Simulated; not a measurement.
Ca3SbP (anti-perovskite, space group No. 221) at seven volumes, r²SCAN in a plane-wave PAW code, scaled uniformly. One row is withheld.

```json
[
 {"V (Å³/atom)": "28.227", "P (GPa)": "4.69", "gap on the k-mesh (eV)": "0.91"},
 {"V (Å³/atom)": "29.158", "P (GPa)": "2.89", "gap on the k-mesh (eV)": "0.96"},
 {"V (Å³/atom)": "30.088", "P (GPa)": "?", "gap on the k-mesh (eV)": "?"},
 {"V (Å³/atom)": "31.019", "P (GPa)": "0.00", "gap on the k-mesh (eV)": "1.04"},
 {"V (Å³/atom)": "31.949", "P (GPa)": "-1.15", "gap on the k-mesh (eV)": "1.07"},
 {"V (Å³/atom)": "32.880", "P (GPa)": "-2.15", "gap on the k-mesh (eV)": "1.07"},
 {"V (Å³/atom)": "33.810", "P (GPa)": "-3.01", "gap on the k-mesh (eV)": "0.98"}
]
```

**Question.** Fit the shown pressures and predict the withheld one.

**Answer.** P = (3/2)B₀(x^(7/2) − x^(5/2))[1 + (3/4)(B′ − 4)(x − 1)] with x = (V₀/V)^(2/3). Least squares on the six rows gives V₀ = 31.020 Å³/atom, B₀ = 41.4 GPa, B′ = 3.90. At V = 30.088, x = 1.0205 and P = 1.34 GPa. The run itself gave 1.34 GPa.

**Question.** Do the same for the gap.

**Answer.** A parabola in y = ln(V/V₀) gives E_g = 1.06 + (0.5)y + (-13)y² eV; at y = -0.0305 that is 1.03 eV. The run gave 1.01 eV.

Space group Pm-3m (anti-perovskite). The first step of the workflow began from a Materials Project structure, measured or hypothetical; the Crystallography Open Database copy checked does not list it. Whether it is the stable phase at ambient conditions was not checked. The r²SCAN relaxation kept the symmetry of its start; of distortions, only those at the zone centre were tested, and some modes there are weakly imaginary. Spin–orbit coupling is left out wherever it is not named.

Potentials: the later of the program's two PAW sets.
